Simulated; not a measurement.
Does the structure type survive?

Method: DFT PBE, scalar-relativistic, plane waves, PAW. Settings: cutoff 420 eV, Γ-centred meshes no coarser than 0.19 Å⁻¹ for metals and 0.3 Å⁻¹ for insulators (2π included), Gaussian smearing.

Each formula is placed on the named type at a guessed volume, then cell and atoms relax at zero pressure without lowering the symmetry. Keeping the type says nothing about stability against other structures or lower symmetry. Neighbours of unlike kind are counted within 25 % of the shortest distance of their pair. The atoms listed around a site end at a clear gap in distance instead, so their number can differ.

Spin–orbit coupling is left out.

Run without spin polarisation, though moments may exist and would change the cell: NaCr2, ScZn.

(1) NaCr2 on the AlB2 type (P6/mmm, No. 191), with Na for Al, Cr for B: does the type hold?

(2) Does Bi3H keep the Ni3Sn (D0_19) type (P6_3/mmc, No. 194), with H for Sn, Bi for Ni?

(3) Does YAuO3 keep the tetragonal perovskite type (P4mm, No. 99), with Y for Ba, Au for Ti?

(4) ScZn on the hexagonal BN type (P6_3/mmc, No. 194), with Sc for B, Zn for N: does the type hold?

Answers

(1) Only loosely: the neighbours of unlike kind stay the same, but the proportions of the cell change a good deal: a = 3.582 Å, c = 5.308 Å. Na is coordinated by 12 Cr at 3.36 Å and 6 Na at 3.58 Å; Cr is coordinated by 3 Cr at 2.07 Å.

(2) No. It keeps the space group, but the neighbours change from Bi 4 H; H 12 Bi to Bi 2 H; H 6 Bi, with a = 7.604 Å, c = 4.263 Å. Bi has 2 H at 2.85 Å and 6 Bi at 3.28 Å (next H at 3.81 Å); around H lie 6 Bi at 2.85 Å.

(3) No. It keeps the space group, but the neighbours change from Y 8 Au; Y 12 O; Au 8 Y; Au 6 O; O 4 Y; O 2 Au to Y 4 Au; Y 8 O; Au 4 Y; Au 6 O; O 2.7 Y; O 2 Au, with a = 3.990 Å, c = 4.767 Å. Around Y lie 4 O at 2.34 Å; Au has 4 O at 2.05 Å and 2 O at 2.32–2.44 Å; O on Wyckoff site b (1 atom of the primitive cell) has 2 Au at 2.32–2.44 Å, 4 O at 2.80 Å and 4 Y at 2.92 Å (next O at 3.43 Å).

(4) No. It keeps the space group, but the neighbours change from Sc 3 Zn; Zn 3 Sc to Sc 5 Zn; Zn 5 Sc, with a = 4.712 Å, c = 5.513 Å. Sc is coordinated by 5 Zn at 2.72–2.76 Å; Zn has 5 Sc at 2.72–2.76 Å.

Cost: 4 runs of about 6.1 core-minutes in all, on Intel Xeon 6975P-C (Granite Rapids), Arm Neoverse V1 (shared hosts).